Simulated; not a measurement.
**Varying the input for Sr**

The reference input for the program (plane-wave DFT with PAW):

```yaml
crystal:
  lattice:
    - [7.0659524677, 0.0, 0.0]
    - [-3.5329762338, 6.1192943389, 0.0]
    - [0.0, 0.0, 3.816632605]
  atoms:
    - { symbol: Sr, position: [0.0, 0.66578329, 0.0] }
    - { symbol: Sr, position: [0.33421671, 0.33421671, 0.0] }
    - { symbol: Sr, position: [0.66578329, 0.0, 0.0] }
basis:
  ecutwfc: 420
kpoints:
  mp_grid: { grid: [3, 3, 4] }
hamiltonian:
  xc: pbe
scf:
  occupations: { method: gaussian, width: 0.1 }
output:
  forces: true
  stress: true
  eigenvalues: true
```

Command:

```bash
dft run input.yaml --threads 1 --pin off --max-ram 1331MiB --backend cpu --events-out ev --progress --plain --runs-dir out
```

The run converges in 6 SCF iterations on 9 irreducible k-points: pressure -0.13 GPa, largest force 0.015 eV/Å, no gap.

These settings were drawn at random to show what each does; none of the numbers is a converged property of the crystal. Each trial's input is given as a difference from the reference's; energies are extrapolated to zero smearing where there is one, and pressure is positive in compression.

Trial 1 (volume scaled):

```diff
 crystal:
   lattice:
-    - [7.0659524677, 0.0, 0.0]
-    - [-3.5329762338, 6.1192943389, 0.0]
-    - [0.0, 0.0, 3.816632605]
+    - [7.1127482186, 0.0, 0.0]
+    - [-3.5563741093, 6.1598206481, 0.0]
+    - [0.0, 0.0, 3.8419090542]
 scf:
-  occupations: { method: gaussian, width: 0.1 }
+  occupations: { method: tetrahedron, width: 0.05 }
+  max_iter: 80
+  convergence: { dr2_threshold: "1e-5 eV" }
```

The run converges in 5 SCF iterations on 9 irreducible k-points: energy 13.3 meV per atom below the reference, pressure -0.21 GPa, largest force 0.017 eV/Å, no gap. It warns that the printed bands weren't solved further after the SCF; that the SCF threshold is loose for the forces; that the smearing width isn't read; that the SCF threshold is loose for the stress; that forces and stress under tetrahedra may miss the energy's slope.

Trial 2:

```diff
 crystal:
   atoms:
-    - { symbol: Sr, position: [0.33421671, 0.33421671, 0.0] }
+    - { symbol: Sr, position: [0.33421671, 0.33421671, 0.0], spin: 3.0 }
 kpoints:
-  mp_grid: { grid: [3, 3, 4] }
+  mp_grid: { kspacing: 0.85 }
 hamiltonian:
+  dispersion: d3bj
 scf:
-  occupations: { method: gaussian, width: 0.1 }
+  occupations: { method: tetrahedron_uncorrected }
+  lower_state_search: "off"
+  n_extra_bands: 20
+  max_iter: 40
 output:
+  populations: true
+magnetization:
+  spin_polarized: true
+  magnetic_field: 300
```

The run converges in 31 SCF iterations on 6 irreducible k-points: pressure -1.27 GPa, largest force 0.008 eV/Å, no gap, cell moment 0.35 μB (in the typed magnetic field). It warns that the printed bands weren't solved further after the SCF; that the state wasn't tested for a lower one.

Trial 3:

```diff
 basis:
-  ecutwfc: 420
+  ecutwfc: "18 Ha"
 hamiltonian:
+  dispersion: none
 scf:
+  n_extra_bands: 30
```

The run converges in 6 SCF iterations on 9 irreducible k-points: pressure -0.13 GPa, largest force 0.015 eV/Å, no gap.

Trial 4:

```diff
 scf:
-  occupations: { method: gaussian, width: 0.1 }
+  occupations: { method: fixed }
+  convergence: { dr2_threshold: "1e-13 eV" }
+  max_iter: 85
```

It warns that the bands looked metallic on the way. The run stops unconverged after 85 SCF iterations:

```text
Error: did not converge after 85 iterations: dr2 = 1.30e-3 (threshold 1.00e-13), under the density mixer `msr1`, which `scf.mixing.algorithm: auto` chose by the deck's other keys (type `scf.mixing.algorithm: msr1` to keep it); at k-index 1, counted from 0 in this SCF's own list of k-points …
```

Next try, with these keys changed back:

```diff
 scf:
-  occupations: { method: fixed }
+  occupations: { method: gaussian, width: 0.1 }
```

The run converges in 10 SCF iterations on 9 irreducible k-points: the reference's energy to 0.01 meV per atom, pressure -0.13 GPa, largest force 0.015 eV/Å, no gap.

Trial 5:

```diff
 kpoints:
-  mp_grid: { grid: [3, 3, 4] }
+  mp_grid: { kspacing: 0.64 }
 scf:
+  algorithm: direct_min
+  max_iter: 57
```

The run converges in 5 SCF iterations on 4 irreducible k-points: energy 12.3 meV per atom above the reference, pressure 0.02 GPa, largest force 0.015 eV/Å, no gap.

Trial 6:

```diff
 basis:
-  ecutwfc: 420
+  ecutwfc: "11 Ha"
 hamiltonian:
+  dispersion: none
 scf:
+  n_extra_bands: 30
```

The run converges in 6 SCF iterations on 9 irreducible k-points: pressure -0.13 GPa, largest force 0.015 eV/Å, no gap. It warns that the cutoff lies under the recommended one, 420 eV for these potentials.

Trial 7:

```diff
 crystal:
+  symmetry: { detect: true }
 basis:
-  ecutwfc: 420
+  ecutwfc: 150
 hamiltonian:
-  xc: pbe
+  xc: lda
 scf:
+  lower_state_search: "off"
+  max_iter: 80
+  convergence: { dr2_threshold: "1e-7 eV" }
```

The run converges in 6 SCF iterations on 9 irreducible k-points: pressure -1.18 GPa (unreliable at so low a cutoff), largest force 0.015 eV/Å (unreliable too), no gap. It warns that the cutoff lies under the recommended one, 420 eV for these potentials; that the SCF threshold is loose for the stress.

Trial 8:

```diff
 kpoints:
-  mp_grid: { grid: [3, 3, 4] }
+  mp_grid: { kspacing: 1.4 }
+  band_path: { path: [[0, 0, 0], [0.5, 0, 0], [0.5, 0.5, 0.5]], npoints: 8 }
 hamiltonian:
+  dispersion: d4
```

The run converges in 10 SCF iterations on 2 irreducible k-points: pressure 1.89 GPa, largest force 0.006 eV/Å, no gap.

Trial 9:

```diff
 basis:
-  ecutwfc: 420
+  ecutwfc: 160
 scf:
-  occupations: { method: gaussian, width: 0.1 }
+  occupations: { method: tetrahedron_uncorrected }
+  mixing: { ndim: 2, q_tf: 0.6 }
+  initial_density: { chi_scale: 0, normalization: atom }
+  max_iter: 52
 output:
+  polarization: {}
```

The program refuses the input:

```text
Error: output.polarization with scf.occupations: <smearing|tetrahedron|explicit> — the Berry phase is that of a manifold of filled bands, the same in number at every k-point — a smearing, tetrahedron or explicit fill defines no such manifold; use scf.occupations.method: fixed on an insulating deck
```

Next try, with these keys changed back:

```diff
 scf:
-  occupations: { method: tetrahedron_uncorrected }
+  occupations: { method: gaussian, width: 0.1 }
```

The message stays the same; the change is kept.

Next try, with these keys changed back:

```diff
 output:
-  polarization: {}
```

The run converges in 10 SCF iterations on 9 irreducible k-points: energy 1.76 eV per atom above the reference, pressure 0.24 GPa (unreliable at so low a cutoff), largest force 0.017 eV/Å (unreliable too), no gap. It warns that the cutoff lies under the recommended one, 420 eV for these potentials.

Trial 10 (volume scaled):

```diff
 crystal:
   lattice:
-    - [7.0659524677, 0.0, 0.0]
-    - [-3.5329762338, 6.1192943389, 0.0]
-    - [0.0, 0.0, 3.816632605]
+    - [6.9020168586, 0.0, 0.0]
+    - [-3.4510084293, 5.9773219369, 0.0]
+    - [0.0, 0.0, 3.7280837514]
 scf:
-  occupations: { method: gaussian, width: 0.1 }
+  occupations: { method: gaussian, width: 0.036 }
```

The run converges in 6 SCF iterations on 9 irreducible k-points: energy 5.48 meV per atom above the reference, pressure 0.73 GPa, largest force 0.019 eV/Å, no gap.

Time and hardware: 12 of the runs behind this (inputs of 3 atoms; 1 unconverged or failed) lasted 1.4 to 36 s of wall time each (median 5.4 s), on one thread (processor not recorded). Among them: LDA single point, 1.4 s; PBE single point (8 runs), 2 to 9.3 s each; PBE+D4 single point, 7.3 s; PBE+D3(BJ) single point, 36 s. Each time covers all that its run computed. The program was a development build.
